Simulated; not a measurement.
RbV2PbBr, settings compared

Input:

```yaml
crystal:
  lattice:
    - [5.087168, 0.0, 0.0]
    - [0.0, 13.729517, 0.0]
    - [-0.184169, 0.0, 4.6217]
  atoms:
    - { symbol: Pb, position: [0.0, 0.0, 0.5] }
    - { symbol: Pb, position: [0.0, 0.5, 0.5] }
    - { symbol: Rb, position: [0.35556, 0.25, 0.48626] }
    - { symbol: Rb, position: [0.64444, 0.75, 0.51374] }
    - { symbol: V, position: [0.99848, 0.14368, 0.00569] }
    - { symbol: V, position: [0.00152, 0.64368, 0.99431] }
    - { symbol: V, position: [0.00152, 0.85632, 0.99431] }
    - { symbol: V, position: [0.99848, 0.35632, 0.00569] }
    - { symbol: Br, position: [0.5, 0.0, 0.5] }
    - { symbol: Br, position: [0.5, 0.5, 0.5] }
  symmetry: { tolerance: 0.0003 }
kpoints:
  mp_grid: { grid: [4, 2, 4], shift: [0, 0, 0] }
magnetization:
  spin_polarized: false
scf:
  occupations: { method: fermi_dirac, width: 0.0936 }
hamiltonian:
  pseudopotentials: { kind: paw }
  xc: pbesol
basis:
  ecutwfc: 420
output:
  forces: true
  stress: true
  eigenvalues: true
```

Launch command:

```bash
dft run input.yaml --threads 1 --pin off --max-ram 2560MiB --backend cpu --events-out ev --progress --plain --runs-dir out
```

Origin of the cell: a known structure type with other elements, at an estimated volume, so it need not be a known compound.

Output of this run (shortened):

```
Pseudopotentials: kind: paw
Pseudopotential: Pb, paw, valence charge 14, recommended cutoff 420 eV (normal), Pb.paw
Pseudopotential: Rb, paw, valence charge 9, recommended cutoff 420 eV (normal), Rb.paw
Pseudopotential: V, paw, valence charge 13, recommended cutoff 420 eV (normal), V.paw
Pseudopotential: Br, paw, valence charge 7, recommended cutoff 420 eV (normal), Br.paw
Functional definition: PBEsol
  exchange = pbesol_x
  correlation = pbesol_c
Crystal: 10 atoms, lattice volume = 322.800 Å³
Basis set: ecut = 420 eV, 6327 PW (Γ), exchange–correlation on 72×192×64 points (8 copies of the dense FFT grid, shifted against one another)
Bands: 68, of which v1, the nominal top of the filled ones, is band 56 counted from 1 (55 counted from 0)
Symmetry: 4 space group operations
Space group: P21/m (ITA 11), of the structure as read, at distance tolerance 2.1e-3 Å
k-points: 20 of 32
[… 12 lines left out …]
Initial density: superposition of atomic densities (neutral atoms: chi_scale 0, normalization atom), corrected by the library's trained network
Functional: x = pbesol(κ = 0.804, μ = 0.123457), c = pbesol(β = 0.046)
SCF iter   1: F=—  HF=-46940.811573 eV  Δρ=7.91e-3  dr2=2.67e-1  defer=29
SCF iter   2: F=—  HF=-46940.791880 eV  Δρ=4.17e-3  dr2=9.87e-2  defer=33
SCF iter   3: F=—  HF=-46940.783814 eV  Δρ=3.18e-3  dr2=2.23e-2  defer=33
SCF iter   4: F=—  HF=-46940.779832 eV  Δρ=7.84e-4  dr2=2.79e-3  defer=33
SCF iter   5: F=—  HF=-46940.779683 eV  Δρ=4.77e-4  dr2=9.67e-4  defer=33
[… 2 lines left out …]
SCF iter   8: F=—  HF=-46940.779765 eV  Δρ=6.91e-5  dr2=1.58e-5  defer=33
SCF iter   9: F=—  HF=-46940.779763 eV  Δρ=2.02e-5  dr2=2.26e-6  defer=33
SCF iter  10: F=—  HF=-46940.779763 eV  Δρ=8.99e-6  dr2=3.14e-7  defer=33
SCF iter  11: F=—  HF=-46940.779763 eV  Δρ=9.30e-6  dr2=1.66e-7
SCF iter  12: F=-46940.779763 eV  HF=-46940.779763 eV  Δρ=2.40e-6  dr2=2.53e-8
SCF 1 converged in 12 iterations: F = -46940.779763 eV  dr2 = 2.53e-8
SCF converged after 12 iterations
Free energy (F): -46940.779763 eV
Harris-Foulkes:  -46940.779763 eV  (|F-HF|=3.63e-9)
Internal energy: -46939.773907 eV  (E = F + TS)
E sigma→0 (E₀):  -46940.276835 eV
Entropy (-TS):   -1.005856 eV (-100.586 meV/atom)
Fermi energy:    6.511599 eV
--- Per-component energies (eV) ---
  E_band       = -1442.450072
  E_kinetic    = 2562.896129
  E_local      = -10965.640502  (includes V_loc(G=0)·N_el)
  E_nonlocal   = 1046.608429
  E_hartree    = 4438.412243
  E_xc         = -1717.942993
  E_vxc        = -1379.537478  (∫ρ·V_xc dr)
  E_paw        = -34416.988740  (= ΣΔE_a)
  E_vpaw       = -1583.602399  (= ΣTr[D̂ρ^β])
  E_aug_tail   = 0.001136  (compensation charges beyond the density's cutoff)
  E_ewald      = -7888.274441
  E_core_change = 1.154832  (= ΣΔE_core)
  E_smearing   = -1.005856  (= −TS)
  Σ components = -46940.779763   (vs F -46940.779763, Δ=0.00e0)
--- Forces (eV/Å), atoms counted from 1 ---
  atom   1  Pb     0.000000     0.000000    -0.000000
  atom   2  Pb     0.000000     0.000000     0.000000
[… 3 lines left out …]
  atom   6  V      0.536462     0.755804     0.184145
  atom   7  V      0.536462    -0.755804     0.184145
  atom   8  V     -0.536462    -0.755804    -0.184145
  atom   9  Br     0.000000    -0.000000     0.000000
  atom  10  Br     0.000000    -0.000000     0.000000
  max |Σ_I F_I| component: 3.33e-16 eV/Å
--- Stress (GPa, compression-positive) ---
       17.829986       0.000000       0.549251
        0.000000     -10.197471       0.000000
        0.549251       0.000000      -3.243307
  P = ⅓ Tr σ = 1.4631 GPa (14.631 kbar)
```

The same input was run again with these changes:

1. `total_charge` default → 1; `hamiltonian.dispersion` default → d4
2. `scf.initial_density.chi_scale` default → 0.3
3. `scf.occupations.method` fermi_dirac → cold; `scf.occupations.width` 0.0936 → 0.05
4. `scf.convergence.dr2_threshold` default → 1.0e-14; `scf.max_iter` default → 75

```csv
run,end,SCF iterations,P (GPa),max force component (eV/Å),gap on mesh (eV),moment (μB),ΔE(σ→0) (meV/atom)
base,converged,12,1.46,1.099,none,–,0
1,converged,15,–,1.082,–,–,–
2,converged,18,1.46,1.099,none,–,0.00
3,converged,14,1.06,1.073,none,–,6.14
4,converged,24,1.46,1.099,none,–,0.00
```

Energies are compared only where functional, datasets, charge and starting cell are the same.

Caveats of the base run: no spin polarisation, so a magnetic state may lie lower; no spin-orbit coupling, though heavy elements are present; the k mesh is coarse if the cell is a metal.

Run 1: charged cell with a uniform background, whose pressure depends on convention.

Time of the base run: 31 s of wall time on 1 CPU thread(s) of a shared host, from the program's own first density.
